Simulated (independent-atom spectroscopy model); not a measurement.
Model calculation of the refractive index n = 1 − δ + i β from Henke atomic scattering factors, independent atoms; the tables cover 30 eV to 30 keV.

The intended calculation: Ho₃Co₆Sn₅, density 9.419 g/cm³, photon energy 1486.7 eV.

Question: This was typed. What does the program do?

```yaml
formula: Ho3Co6Sn5
density: 9.419   # g/cm3
photon_energy: 45000   # eV
```

Answer: It refuses the input: photon energy outside the tables. The typed 45000 eV is above 30 keV. The sound input gives δ = 5.935e-04 and β = 2.790e-04.
